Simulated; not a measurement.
Ge$_{3}$N$_{4}$:
```xyz
14
Lattice="8.0434 0.0000 0.0000 -4.0217 6.9658 0.0000 0.0000 0.0000 3.0802" Properties=species:S:1:pos:R:3 pbc="T T T"
Ge     5.7205     1.6370     2.3102
Ge    -1.6989     5.3288     0.7701
Ge     1.4426     5.7726     0.7701
Ge     2.5791     1.1931     2.3102
Ge     3.7654     4.1356     2.3102
Ge     0.2563     2.8301     0.7701
N      4.0217     2.3219     2.3102
N      0.0000     4.6438     0.7701
N      1.4742     6.7724     2.3102
N      2.5475     0.1933     0.7701
N      2.9153     4.6629     0.7701
N      1.1063     2.3029     2.3102
N     -2.5805     4.8562     2.3102
N      6.6022     2.1095     0.7701
```

Relaxed with r²SCAN. Independent-particle spectrum: no excitons, no local fields, no scissors shift; 0.1 eV broadening; ε₁ of the summed bands alone.

Q: Tabulate the dielectric function from DFT-r²SCAN with PAW potentials.

A: 

| E (eV) | ε₁ xx | ε₂ xx | ε₁ zz | ε₂ zz |
|---|---|---|---|---|
| 0.0 | 4.58 | 0.00 | 4.70 | 0.00 |
| 0.4 | 4.59 | 0.00 | 4.71 | 0.00 |
| 0.8 | 4.62 | 0.00 | 4.74 | 0.00 |
| 1.2 | 4.67 | 0.00 | 4.79 | 0.00 |
| 1.6 | 4.75 | 0.00 | 4.87 | 0.00 |
| 2.0 | 4.85 | 0.00 | 4.99 | 0.00 |
| 2.4 | 5.00 | 0.00 | 5.15 | 0.00 |
| 2.8 | 5.20 | 0.00 | 5.48 | 0.01 |
| 3.2 | 5.52 | 0.01 | 5.65 | 0.47 |
| 3.6 | 6.13 | 0.30 | 5.65 | 0.65 |
| 4.0 | 6.25 | 0.78 | 5.63 | 0.68 |
| 4.4 | 6.53 | 1.08 | 5.84 | 0.81 |
| 4.8 | 6.91 | 1.69 | 6.06 | 0.69 |
| 5.2 | 6.47 | 3.27 | 6.81 | 0.89 |
| 5.6 | 5.68 | 3.88 | 7.39 | 1.73 |
| 6.0 | 5.28 | 2.94 | 7.56 | 2.40 |
| 6.4 | 5.76 | 3.21 | 7.96 | 2.60 |
| 6.8 | 5.14 | 4.18 | 9.37 | 5.68 |
| 7.2 | 5.34 | 3.53 | 6.58 | 5.85 |
| 7.6 | 6.80 | 4.71 | 5.95 | 6.95 |
| 8.0 | 3.51 | 6.54 | 5.98 | 6.82 |
| 8.4 | 4.52 | 4.96 | 4.51 | 9.33 |
| 8.8 | 2.61 | 6.51 | 0.44 | 8.21 |
| 9.2 | 1.98 | 5.69 | 0.34 | 6.25 |
| 9.6 | 1.92 | 5.08 | 0.71 | 5.65 |
| 10.0 | 2.17 | 5.74 | 0.66 | 5.70 |
| 10.4 | 0.76 | 5.64 | -0.39 | 5.65 |
| 10.8 | 0.55 | 5.25 | 0.46 | 4.87 |
| 11.2 | 0.15 | 5.03 | -0.65 | 5.46 |
| 11.6 | -0.61 | 4.79 | -1.09 | 4.45 |
| 12.0 | -0.42 | 3.70 | -0.88 | 3.97 |

Q: From ε at 4.1 eV (xx: 6.30 + 0.86i), find n, k, the normal reflectivity and the absorption coefficient.

A: n = 2.52, k = 0.171, R = 19 %, α = 2kE/ħc = 71000 cm⁻¹.

With all bands, ε∞ without local fields is 4.71 (xx = yy), 4.83 (zz).

Space group P6_3/m. Symmetry was held in the r²SCAN relaxation; phonons on a q-mesh show no instability. Spin–orbit coupling is left out wherever it is not named.

Potentials: the later of the program's two PAW sets.
